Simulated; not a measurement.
BeAlNO in space group P3m1 (No. 156; Al on 1b, Be on 1c, O on 1b, N on 1c) at seven volumes, the unnamed program at the r²SCAN level (PAW), shape and atoms relaxed at each. One row is withheld.

```tsv
V (Å³/atom)	P (GPa)	gap on the k-mesh (eV)
8.135	22.57	5.88
8.404	13.96	5.64
8.672	6.49	5.42
8.940	0.01	5.21
9.208	-5.61	5.01
9.476	?	?
9.745	-14.71	4.63
```

**Question.** Fit the shown pressures and predict the withheld one.

**Answer.** Third-order Birch–Murnaghan: P = (3/2)B₀(x^(7/2) − x^(5/2))[1 + (3/4)(B′ − 4)(x − 1)] with x = (V₀/V)^(2/3). Least squares on the six rows gives V₀ = 8.941 Å³/atom, B₀ = 200.7 GPa, B′ = 3.72. At V = 9.476, x = 0.9620 and P = -10.47 GPa. The run itself gave -10.48 GPa.

**Question.** Do the same for the gap.

**Answer.** A parabola in y = ln(V/V₀) gives E_g = 5.21 + (-6.9)y + (2)y² eV; at y = 0.0581 that is 4.82 eV. The run gave 4.82 eV.

The start of the workflow was typed in or built on a structure type; neither database checked (COD, Materials Project) lists it. Its standing as an ambient phase is unchecked. The cell was relaxed with r²SCAN under the symmetry of its start; its stability against distortions is not shown here.

Potentials: the earlier of the program's two PAW sets. The files were generated under PBE; for other functionals the program regenerates the frozen cores, and for LDA and PBEsol the local potential too.
